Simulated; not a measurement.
Input file for the unnamed code:

Unnamed-code input:
```yaml
crystal:
  lattice:
    - [2.7232901194, 0.0, 0.0]
    - [-1.3616450597, 2.3584384253, 0.0]
    - [0.0, 0.0, 4.3593565559]
  atoms:
    - { symbol: Tc, position: [0.3333333333, 0.6666666667, 0.75] }
    - { symbol: Tc, position: [0.6666666667, 0.3333333333, 0.25] }
kpoints:
  mp_grid: { grid: [17, 17, 10] }
basis: { xc_grid: 2 }
hamiltonian:
  xc: pbesol
  pseudopotentials: { kind: paw }
scf:
  occupations: { method: gaussian, width: 0.1 }
relax:
  f_tol: 0.002
  max_steps: 60
  cell: { stress_tol: 0.015 }
output: { eigenvalues: true }
```

Output (shortened):

```
Relaxation: its limit of steps is 60 (relax.max_steps)
Pseudopotentials: kind: paw
Pseudopotential: Tc, paw, valence charge 15
Functional definition: PBEsol
Crystal: 2 atoms, lattice volume = 27.999 Å³
Basis set: ecut = 500 eV, 699 PW (Γ), exchange–correlation on 40×40×64 points (8 copies of the dense FFT grid, shifted against one another)
Bands: 19, of which v1, the nominal top of the filled ones, is band 15 counted from 1 (14 counted from 0)
Symmetry: 24 space group operations
Space group: P63/mmc (ITA 194), of the structure as read, at distance tolerance 3.0e-5 Å
k-points: 198 of 2890
PAW frozen core: Tc, regenerated for the run's functional, and the local potential with it
Initial density: superposition of atomic densities (chi_scale 0.1, normalization cell)
Initial wavefunctions: pseudopotential atomic-orbital guess
Eigensolver: davidson
Functional: x = pbesol(κ = 0.804, μ = 0.12345679012345678), c = pbesol(β = 0.046)
all-band conjugate gradients solve this SCF's bands
SCF 1 converged in 6 iterations: F = -10675.378833 eV  dr2 = 8.16e-9
relax step   1: F+E_penalty+E_count = -10675.37883294 eV  Δ(F+E_penalty+E_count) = +0.000e0 eV  max|allowed force component| = 3.701e-17 eV/Å  Δτ_max = 0.0000 Å  P = +0.095 GPa  Ω = 27.999 Å³  (6 SCF iters, dr2 threshold 1.00e-7 eV, accepted)
density extrapolation: transplant  |δρ|_rms = 3.330e-2 e/Å³  SAD shift = 1.695e-3 e/Å³
Crystal: 2 atoms, lattice volume = 28.020 Å³
Initial density: handed on by an earlier stage of this run
Initial wavefunctions: those handed on with the density
SCF 2 converged in 6 iterations: F = -10675.378835 eV  dr2 = 1.01e-13
relax step   2: F+E_penalty+E_count = -10675.37883499 eV  Δ(F+E_penalty+E_count) = -2.055e-6 eV  max|allowed force component| = 1.793e-17 eV/Å  Δτ_max = 0.0000 Å  P = -0.148 GPa  Ω = 28.020 Å³  energy of the carried Pulay correction = -2.441e-6 eV  (6 SCF …
density extrapolation: transplant  |δρ|_rms = 3.327e-2 e/Å³  SAD shift = 8.002e-4 e/Å³
Crystal: 2 atoms, lattice volume = 28.007 Å³
SCF 3 converged in 6 iterations: F = -10675.378846 eV  dr2 = 1.05e-14
relax step   3: F+E_penalty+E_count = -10675.37884606 eV  Δ(F+E_penalty+E_count) = -1.106e-5 eV  max|allowed force component| = 1.793e-17 eV/Å  Δτ_max = 0.0000 Å  P = +0.000 GPa  Ω = 28.007 Å³  energy of the carried Pulay correction = -9.704e-7 eV  (6 SCF …
Crystal: 2 atoms, lattice volume = 28.007 Å³
Initial wavefunctions: pseudopotential atomic-orbital guess (no wavefunctions were taken with the density)
SCF 4 converged in 7 iterations: F = -10675.378847 eV  dr2 = 1.14e-17
relax step   4: F+E_penalty+E_count = -10675.37884727 eV  Δ(F+E_penalty+E_count) = -1.215e-6 eV  max|allowed force component| = 2.544e-17 eV/Å  Δτ_max = 0.0000 Å  P = +0.001 GPa  Ω = 28.007 Å³  stress off target by 7.90e-4 GPa  SCF on the basis re-selected at …
SCF converged after 7 iterations
Stability not checked: this state was not tested for a lower state beside it, because too few of the mixer's solves of this state at the end of the SCF gave a …
Free energy (F): -10675.378847 eV
Harris-Foulkes:  -10675.378847 eV  (|F-HF|=3.64e-12)
Internal energy: -10675.370025 eV  (E = F + TS)
E sigma→0 (E₀):  -10675.374436 eV
Entropy (-TS):   -0.008822 eV (-4.411 meV/atom)
Fermi energy:    22.768643 eV
--- Per-component energies (eV) ---
  E_band       = -83.793904
  E_kinetic    = 1247.867917
  E_local      = -2330.720084  (includes V_loc(G=0)·N_el)
  E_nonlocal   = 577.332617
  E_hartree    = 627.313612
  E_xc         = -476.408638
  E_vxc        = -588.923952  (∫ρ·V_xc dr)
  E_paw        = -6439.286165  (= ΣΔE_a)
  E_vpaw       = -243.977599  (= ΣTr[D̂ρ^β])
  E_aug_tail   = -0.000026  (compensation charges beyond the density's cutoff)
  E_ewald      = -3881.922946
  E_core_change = 0.453689  (= ΣΔE_core)
  E_smearing   = -0.008822  (= −TS)
  E_closure    = 0.000000  (closes the sum)
  Σ components = -10675.378847   (vs F -10675.378847, Δ=0.00e0)
--- Forces (eV/Å), atoms counted from 1 ---
  atom   1  Tc     0.00000000     0.00000000     0.00000000
  atom   2  Tc     0.00000000     0.00000000     0.00000000
  max |Σ_I F_I| component: 4.63e-18 eV/Å
--- Stress (GPa, compression-positive) ---
        0.000422       0.000000       0.000000
        0.000000       0.000422       0.000000
        0.000000       0.000000       0.000790
  P = ⅓ Tr σ = 0.0005 GPa (0.005 kbar)
  The stress holds the Pulay correction. Without it, at fixed plane waves, as pw.x and ABINIT print it: P = -0.0177 GPa
  The stress includes an estimate of the error left by incomplete SCF convergence (largest component 0.0000 GPa).
--- Band table (eV; the first three rows and the last of 198) ---
  k-point 0: bands = ["-43.9240", "-43.6562", "-16.6227", "-15.4251", "-15.4251", "-15.2218", "-15.2218", "-15.1746", "15.3530", "17.2083", "21.1836", "21.1836", "21.2881", "21.9384", "21.9384", "22.6445", "22.6445", "24.5340", "25.4231"]
  k-point 1: bands = ["-43.9176", "-43.6629", "-16.5893", "-15.4202", "-15.4202", "-15.2269", "-15.2269", "-15.2123", "15.4670", "17.2450", "21.1206", "21.1206", "21.2257", "21.8676", "21.8676", "22.8045", "22.8045", "24.1965", "25.4346"]
  k-point 2: bands = ["-43.8989", "-43.6823", "-16.4917", "-15.4059", "-15.4059", "-15.3211", "-15.2415", "-15.2415", "15.7951", "17.3426", "21.0059", "21.0059", "21.0593", "21.6833", "21.6833", "23.2009", "23.2009", "23.3596", "25.4335"]
  k-point 197: bands = ["-43.6206", "-43.6206", "-16.3396", "-16.3396", "-16.0018", "-16.0018", "-15.4306", "-15.4306", "18.7249", "18.7249", "19.4980", "19.4980", "20.9674", "20.9674", "22.7316", "22.7316", "25.5240", "25.5240", "32.0476"]
  band table: 19 of 19 bands, residual norms ≤ 1.0e-3 eV
--- Relaxed structure (3 steps of the walk, 3 accepted, 1 SCFs on fresh bases) ---
  F+E_penalty+E_count = -10675.37884727 eV   max|allowed force component| = 2.544e-17 eV/Å   (the final SCF, on the basis selected at the relaxed cell)
to start a new deck from the relaxed geometry:
  cell:  # Å, volume = 28.0073 Å³
    - [2.7242298817451474, 0.0, 0.0]
    - [-1.3621149408725737, 2.3592522833399747, 0.0]
    - [0.0, 0.0, 4.357655343718899]
  atoms:
    - { symbol: Tc, position: [0.33333333333333326, 0.6666666666666665, 0.75] }
    - { symbol: Tc, position: [0.6666666666666665, 0.33333333333333326, 0.25] }
```

Cost: roughly 28 core-seconds on shared cores.

Space group P6_3/mmc (hcp (Mg type)). The PBEsol relaxation kept the symmetry of its start. No spin polarisation was allowed. Spin–orbit coupling is left out wherever it is not named.

Potentials: the later of the program's two PAW sets.

The unnamed code is a plane-wave DFT program.
